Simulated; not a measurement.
Calculated with an electronic-structure code: InAg2, settings compared

The input file (plane waves):

```yaml
crystal:
  lattice:
    - [2.343527, 4.059105, 0.0]
    - [-2.343527, 4.059105, 0.0]
    - [0.0, 0.0, 5.711389]
  atoms:
    - { symbol: Ag, position: [0.3333, 0.3334, 0.25] }
    - { symbol: Ag, position: [0.6666, 0.6667, 0.75] }
    - { symbol: Ag, position: [0.0, 0.0, 0.0] }
    - { symbol: Ag, position: [0.0, 0.0, 0.5] }
    - { symbol: In, position: [0.3333, 0.3334, 0.75] }
    - { symbol: In, position: [0.6666, 0.6667, 0.25] }
  symmetry: { tolerance: 0.0003 }
kpoints:
  mp_grid: { grid: [5, 5, 3], shift: [0, 0, 0] }
magnetization:
  spin_polarized: false
scf:
  occupations: { method: cold, width: 0.0614 }
hamiltonian:
  pseudopotentials: { kind: paw }
  xc: pbe
basis:
  ecutwfc: 420
output:
  forces: true
  stress: true
  eigenvalues: true
```

Run with:

```bash
dft run input.yaml --threads 1 --pin off --max-ram 2560MiB --backend cpu --events-out ev --progress --plain --runs-dir out
```

Origin of the cell: a known structure type with other elements, at an estimated volume, so it need not be a known compound.

Output of this run (shortened):

```
SCF iter   1: F=—  HF=-41557.775834 eV  Δρ=2.30e-3  dr2=7.44e-3  defer=3
SCF iter   2: F=—  HF=-41557.775926 eV  S|Δr|=    0.00e0  Δρ=1.09e-3  dr2=1.34e-3  defer=15
SCF iter   3: F=—  HF=-41557.775788 eV  S|Δr|=    0.00e0  Δρ=4.77e-4  dr2=3.29e-4  defer=4
SCF iter   4: F=—  HF=-41557.775720 eV  S|Δr|=    0.00e0  Δρ=7.45e-5  dr2=5.64e-6  defer=4
SCF iter   5: F=—  HF=-41557.775711 eV  S|Δr|=    0.00e0  Δρ=3.01e-5  dr2=7.31e-7  defer=4
SCF iter   6: F=-41557.775711 eV  HF=-41557.775711 eV  S|Δr|=    0.00e0  Δρ=1.03e-5  dr2=7.73e-8
SCF 1 converged in 6 iterations: F = -41557.775711 eV  dr2 = 7.73e-8
SCF converged after 6 iterations
Stability not checked: this state was not tested for a lower state beside it, because cold or Methfessel-Paxton smearing, or corrected tetrahedra, fill the levels in a way that the test cannot read (fill_not_monotonic; […]
Free energy (F): -41557.775711 eV
Harris-Foulkes:  -41557.775711 eV  (|F-HF|=3.42e-8)
Internal energy: -41557.775707 eV  (E = F + TS)
E sigma→0 (E₀):  -41557.775709 eV
Entropy (-TS):   -0.000003 eV (-0.001 meV/atom)
Fermi energy:    16.725069 eV
--- Per-component energies (eV) ---
  E_band       = -945.356058
  E_kinetic    = 2599.882079
  E_local      = -11189.376474  (includes V_loc(G=0)·N_el)
  E_nonlocal   = 1051.741960
  E_hartree    = 4992.796418
  E_xc         = -1173.948358
  E_vxc        = -1143.645891  (∫ρ·V_xc dr)
  E_paw        = -23915.998423  (= ΣΔE_a)
  E_vpaw       = -2249.522111  (= ΣTr[D̂ρ^β])
  E_aug_tail   = 0.001267  (compensation charges beyond the density's cutoff)
  E_ewald      = -13922.874176
  E_smearing   = -0.000003  (= −TS)
  Σ components = -41557.775711   (vs F -41557.775711, Δ=0.00e0)
--- Forces (eV/Å), atoms counted from 1 ---
  atom   1  Ag    -0.000000    -0.000000     0.000000
  atom   2  Ag    -0.000000     0.000000     0.000000
  atom   3  Ag     0.000000     0.000000     0.000000
  atom   4  Ag     0.000000     0.000000     0.000000
  atom   5  In    -0.000000     0.000000     0.000000
  atom   6  In    -0.000000     0.000000     0.000000
  max |Σ_I F_I| component: 3.70e-17 eV/Å
--- Stress (GPa, compression-positive) ---
        8.586913       0.000000       0.000000
        0.000000       8.586913       0.000000
        0.000000       0.000000       8.139047
  P = ⅓ Tr σ = 8.4376 GPa (84.376 kbar)
```

The same input was run again with these changes:

1. `scf.lower_state_search` default → "off"; `kpoints.mp_grid.shift` [0, 0, 0] → [0.5, 0.5, 0.5]
2. `scf.mixing.algorithm` default → broyden; `scf.mixing.beta` default → 0.2; `scf.mixing.ndim` default → 16; `scf.mixing.preconditioner` default → resta; `basis.ecutwfc` 420 → "18.4 Ry"
3. `scf.convergence.dr2_threshold` default → 1.0e-05; `kpoints.mp_grid.shift` [0, 0, 0] → [0.5, 0.5, 0.5]; `hamiltonian.xc` pbe → pbesol
4. `hamiltonian.pseudopotentials` { kind: paw } → { kind: nc, accuracy: standard }

```csv
run,end,SCF iterations,P (GPa),max force component (eV/Å),moment (μB),ΔE(σ→0) (meV/atom)
base,converged,6,8.44,0.000,–,0
1,converged,7,8.06,0.037,–,18.40
2,converged,11,10.39,0.000,–,1167.45
3,converged,6,1.72,0.036,–,–
4,converged,8,2.20,0.000,–,–
```

Energies are compared only where functional, datasets, charge and starting cell are the same.

Not properties of the system: run 2 (too coarse or loose: `basis.ecutwfc` = "18.4 Ry"), run 3 (too coarse or loose: `scf.convergence.dr2_threshold` = 1.0e-05).

Caveats of the base run: the k mesh is coarse if the cell is a metal.

Run 1: the k mesh keeps only part of the crystal's symmetry.
Run 2: the cutoff lies below the datasets' advice.
Run 3: the SCF threshold is loose for forces; the k mesh keeps only part of the crystal's symmetry.
Run 4: the cutoff lies below the datasets' advice.

Time of the base run: 2.9 s on 1 thread of Arm Neoverse V2 (shared host), peak memory 0.37 GiB, from the program's own first density.
